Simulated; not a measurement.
With DFT-PBEsol with PAW potentials, Cd₂SnO₄ in the orthorhombic phase (Pbam; Cd on 4h, Sn on 2a, O on 4g, O on 4h) relaxes to a = 5.571 Å, b = 9.930 Å, c = 3.199 Å. Cd has 6 nearest neighbours from 2.26 Å (trigonal prismatic); Sn has 6 nearest neighbours from 2.06 Å (octahedral). Against the elements it lies at -1.35 eV/atom, with no fitted shifts.

It is gapped at this level: 0.48 eV (smallest direct gap 0.50 eV). HSE06 on the same cell gives 2.03 eV. Gap from PBEsol with spin–orbit coupling: 0.48 eV. Electrons at the band edge weigh 0.12, 0.14, 0.15 mₑ (principal values).

An equation-of-state fit gives a bulk modulus of 145 GPa. The elastic constants imply a Debye temperature near 358 K. Bader charges are Cd +1.21, Sn +2.35, O -1.21 to -1.17 e.

The first step of the workflow began from a Materials Project structure, measured or hypothetical; the Crystallography Open Database files this formula in space group No. 55, but the cells were not matched. Whether it is the stable phase at ambient conditions was not checked. The PBEsol relaxation kept the symmetry of its start; its stability against distortions is not shown here. The references are the lowest solids computed at this level, not always the standard phases (solids in place of the gases). Scalar-relativistic: spin–orbit coupling is off unless named, which matters more the heavier the elements.

Potentials: the later of the program's two PAW sets.
